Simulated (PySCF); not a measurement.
A molecule has these computed properties:

- orbital gap (PBE/def2-TZVP, PySCF; gas phase, geometry ωB97X-D3(BJ)/def2-SVP): 6.27 eV
- highest occupied level (r2SCAN/def2-TZVP, PySCF; gas phase, geometry ωB97X-D3(BJ)/def2-SVP): -7.74 eV
- dipole moment (PBE/def2-TZVP, PySCF; gas phase, geometry ωB97X-D3(BJ)/def2-SVP): 5.76 D
- dipole moment (r2SCAN/def2-TZVP, PySCF; gas phase, geometry ωB97X-D3(BJ)/def2-SVP): 5.87 D
- highest occupied level (PBE/def2-TZVP, PySCF; gas phase, geometry ωB97X-D3(BJ)/def2-SVP): -7.35 eV
- mean static polarisability (r2SCAN/def2-TZVP, PySCF; gas phase, geometry ωB97X-D3(BJ)/def2-SVP): 35.9 bohr³
- orbital gap (r2SCAN/def2-TZVP, PySCF; gas phase, geometry ωB97X-D3(BJ)/def2-SVP): 7.40 eV
- mean static polarisability (PBE/def2-TZVP, PySCF; gas phase, geometry ωB97X-D3(BJ)/def2-SVP): 37.6 bohr³

Q: Which substance is it?
A. H9NSi4 (SMILES N1[SiH2][SiH2][SiH2][SiH2]1)
B. H4F2GaN (SMILES N.[F][GaH][F])
C. Cl2GaI (SMILES [Cl][Ga]([Cl])[I])
D. H8FNSi3 (SMILES N[SiH2][SiH2][SiH2]F)

A: B, H4F2GaN (SMILES N.[F][GaH][F]). The others differ: Cl2GaI (SMILES [Cl][Ga]([Cl])[I]) has dipole moment 1.02 D (PBE/def2-TZVP, PySCF; gas phase, geometry B3LYP-D3(BJ)/def2-SVP) and mean static polarisability 86.3 bohr³ (PBE/def2-TZVP, PySCF; gas phase, geometry B3LYP-D3(BJ)/def2-SVP); H9NSi4 (SMILES N1[SiH2][SiH2][SiH2][SiH2]1) has dipole moment 0.73 D (PBE/def2-TZVP, PySCF; gas phase, geometry B3LYP-D3(BJ)/def2-SVP) and mean static polarisability 124 bohr³ (PBE/def2-TZVP, PySCF; gas phase, geometry B3LYP-D3(BJ)/def2-SVP); H8FNSi3 (SMILES N[SiH2][SiH2][SiH2]F) has orbital gap 4.66 eV (PBE/def2-TZVP, PySCF; gas phase, geometry PBE-D3(BJ)/def2-SVP) and highest occupied level -6.24 eV (PBE/def2-TZVP, PySCF; gas phase, geometry PBE-D3(BJ)/def2-SVP).
